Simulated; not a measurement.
TiC in space group P6/mmm (No. 191; Ti on 3f, C on 1a, C on 2d), PBE (plane waves, PAW), all energies at zero smearing, with the estimated change up to a 700 eV cutoff added, with one set of potentials and settings (totals compare only within such a set). Cell of 6 atoms (3 Ti, 3 C): -8250.373 eV.

| element | reference phase | E (eV/atom) |
|---|---|---|
| Ti | P6/mmm, 3 atoms in the cell | -2499.6739 |
| C | P6_3/mmc, 4 atoms in the cell | -250.9479 |

Formation energy per atom, worked out: (-8250.373 − 3×(-2499.6739) − 3×(-250.9479))/6 = 0.249 eV/atom (24 kJ per mol of atoms), at 0 K, without zero-point energy or fitted corrections.

A made-up cell: these elements were put on the sites of a structure type; neither database checked (COD, Materials Project) lists it. It is not the phase usual at ambient conditions (space group No. 225). The PBE relaxation kept the symmetry of its start; whether a distortion lowers the energy is not shown. No spin polarisation was allowed. The references are the lowest solids computed at this level, not always the standard phases.

Potentials: the later of the program's two PAW sets.
